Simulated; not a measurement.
CsGeI$_{3}$:
```
CELL_PARAMETERS angstrom
      4.12292     2.38037     3.39397
     -4.12292     2.38037     3.39397
      0.00000    -4.76074     3.39397
ATOMIC_POSITIONS crystal
  I  0.50819 0.00920 0.50819
  I  0.50819 0.50819 0.00920
  I  0.00920 0.50819 0.50819
  Cs 0.00964 0.00964 0.00964
  Ge 0.52680 0.52680 0.52680
```

Relaxed with PBEsol. Special points in fractions of this cell's reciprocal vectors: Γ (0.000, 0.000, 0.000); T (0.500, 0.500, 0.500); H2 (0.505, 0.495, 0.500); H0 (0.500, -0.495, 0.495); L (0.500, 0.000, 0.000); S0 (0.497, -0.497, 0.000); S2 (0.503, 0.000, 0.497); F (0.500, 0.000, 0.500).

Q: List the band energies nearest the valence-band maximum at these points for plane-wave PAW PBEsol.

A: In eV from the valence-band maximum; about four levels below and three above (degenerate sets whole), none deeper than 8.9 eV; points with the same levels are listed once.

| k | below | above |
|---|---|---|
| Γ | -2.00 -1.74 -1.73 -1.73 | 2.75 3.27 3.27 |
| T | -1.20 -1.20 -1.20 0.00 | 0.41 0.47 0.47 |
| H2 | -1.20 -1.20 -1.20 0.00 | 0.41 0.47 0.48 |
| L | -2.30 -1.98 -1.95 -1.34 | 1.14 4.22 4.49 |
| S0 | -2.46 -2.46 -2.18 -1.23 -0.66 | 0.86 0.93 4.70 |

Space group R3m. The workflow started from an entry of the Crystallography Open Database (COD, 293 K). Whether it is the stable phase at ambient conditions was not checked. Symmetry was held in the PBEsol relaxation; whether a distortion lowers the energy is not shown. Scalar-relativistic: spin–orbit coupling is off unless named, which matters more the heavier the elements.

Potentials: the later of the program's two PAW sets.
